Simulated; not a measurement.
Be (bcc, W type)

```xyz
2
Lattice="-2.4614 2.4614 2.4614 1.2307 -1.2307 1.2307 1.2307 1.2307 -1.2307" Properties=species:S:1:pos:R:3 pbc="T T T"
Be     0.0000     0.0000     0.0000
Be    -1.2307     1.2307     1.2307
```

A phonon eigenvector at N = (0.5, 0.0, 0.0) is frozen into this cell: atom i moves by Q times the vector below, so Q is the largest atomic displacement, in Å. The cell is held. (q is in reciprocal vectors of the primitive cell; the cell shown is doubled to hold the pattern.)

```csv
atom,x,y,z
Be1,0.000,-0.707,-0.707
Be2,0.000,0.707,0.707
```

Level of theory: LDA (plane waves to 420 eV, PAW, scalar-relativistic). k mesh 13×26×26 (Γ-centred), Fermi-Dirac smearing 0.05 eV. The energy includes the smearing's −TS. With partly filled bands, energies and forces of such displacements shift with the k mesh and the smearing. Be was relaxed with its symmetry unable to fall. This structure of Be comes from the Materials Project and wasn't matched to a measured cell, so whether it has been observed is unchecked; the measured ambient cells at hand have space group No. 194. ΔE is measured from the undisplaced structure. The last digit holds for this mesh only.

```json
[
 {"Q (Å)": "-0.1000", "ΔE (meV/cell)": "withheld"},
 {"Q (Å)": "-0.0833", "ΔE (meV/cell)": "110.0"},
 {"Q (Å)": "-0.0667", "ΔE (meV/cell)": "70.1"},
 {"Q (Å)": "-0.0500", "ΔE (meV/cell)": "39.3"},
 {"Q (Å)": "-0.0333", "ΔE (meV/cell)": "17.4"},
 {"Q (Å)": "-0.0167", "ΔE (meV/cell)": "4.3"},
 {"Q (Å)": "0.0000", "ΔE (meV/cell)": "0.0"},
 {"Q (Å)": "0.0167", "ΔE (meV/cell)": "4.3"},
 {"Q (Å)": "0.0333", "ΔE (meV/cell)": "17.4"},
 {"Q (Å)": "0.0500", "ΔE (meV/cell)": "39.3"},
 {"Q (Å)": "0.0667", "ΔE (meV/cell)": "70.1"},
 {"Q (Å)": "0.0833", "ΔE (meV/cell)": "110.0"},
 {"Q (Å)": "0.1000", "ΔE (meV/cell)": "withheld"}
]
```

Q: Fit an even polynomial form (powers 2, 4) to the given rows and predict ΔE at Q = -0.1000.

A: Least squares on the 11 given rows: ΔE = (15620)·Q² + (33000)·Q⁴, in meV/cell with Q in Å; root-mean-square residual 0.04 meV/cell. At -0.1000 the fit gives 159.5 meV/cell; the calculation gives 159.4 meV/cell, so the extrapolation is off by 0.1 (+0.1 %). The quadratic term alone would give 156.2 meV/cell.

(A displaced cell: forces are minus the slopes of the energy, force constants its curvatures, and phonons follow from these.)
